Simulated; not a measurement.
Single points with PBE, PAW, spin-restricted, at the geometries given.

**Question.** Which of them gave these results: no gap, pressure -9.7 GPa, largest force 0.00 eV/Å, largest positive Bader charge +0.44 e?
A.
LiP (420 eV, 9×9×9 mesh on the cell that ran, as a rule the primitive one, methfessel-paxton 0.0346 eV)
```cif
data_structure
_symmetry_space_group_name_H-M 'Fm-3m'
_symmetry_Int_Tables_number 225
_cell_length_a 4.8501
_cell_length_b 4.8501
_cell_length_c 4.8501
_cell_angle_alpha 90.000
_cell_angle_beta 90.000
_cell_angle_gamma 90.000
_cell_volume 114.09
loop_
_atom_site_label
_atom_site_type_symbol
_atom_site_symmetry_multiplicity
_atom_site_Wyckoff_symbol
_atom_site_fract_x
_atom_site_fract_y
_atom_site_fract_z
_atom_site_occupancy
Li1 Li 4 a 0.00000 0.00000 0.00000 1
P1 P 4 b 0.50000 0.00000 0.00000 1
```
B.
TlOs2 (420 eV, 8×8×8 mesh on the cell that ran, as a rule the primitive one, fermi-dirac 0.0121 eV)
```
Os Tl
1.0
     0.00000    3.85521    3.85521
     3.85521    0.00000    3.85521
     3.85521    3.85521    0.00000
Os Tl
4 2
Direct
  0.62500 0.62500 0.62500
  0.12500 0.62500 0.62500
  0.62500 0.62500 0.12500
  0.62500 0.12500 0.62500
  0.00000 0.00000 0.00000
  0.25000 0.25000 0.25000
```
C.
SrTiO3 (420 eV, 5×5×6 mesh on the cell that ran, as a rule the primitive one, gaussian 0.025 eV)
```cif
data_structure
_symmetry_space_group_name_H-M 'Pm-3m'
_symmetry_Int_Tables_number 221
_cell_length_a 4.0532
_cell_length_b 4.0532
_cell_length_c 4.0532
_cell_angle_alpha 90.000
_cell_angle_beta 90.000
_cell_angle_gamma 90.000
_cell_volume 66.59
loop_
_atom_site_label
_atom_site_type_symbol
_atom_site_symmetry_multiplicity
_atom_site_Wyckoff_symbol
_atom_site_fract_x
_atom_site_fract_y
_atom_site_fract_z
_atom_site_occupancy
Sr1 Sr 1 a 0.00000 0.00000 0.00000 1
Ti1 Ti 1 b 0.50000 0.50000 0.50000 1
O1 O 3 c 0.50000 0.50000 0.00000 1
```

**Answer.** B. The others gave SrTiO3: gap 1.67 eV, -12.3 GPa; LiP: no gap, 4.5 GPa.

Origins: SrTiO3, a known structure type with other elements, at an estimated volume; LiP, a known structure type with other elements, at an estimated volume; TlOs2, a known structure type with other elements, at an estimated volume. Caveats for one or more cells: many states at the Fermi level without spin polarisation, so a magnetic state may lie lower.

Cost: 3 timed runs behind this (inputs of 2 to 10 atoms) needed 7.5 to 73 s of wall time each, on one thread (processor not recorded). The program was a development build.
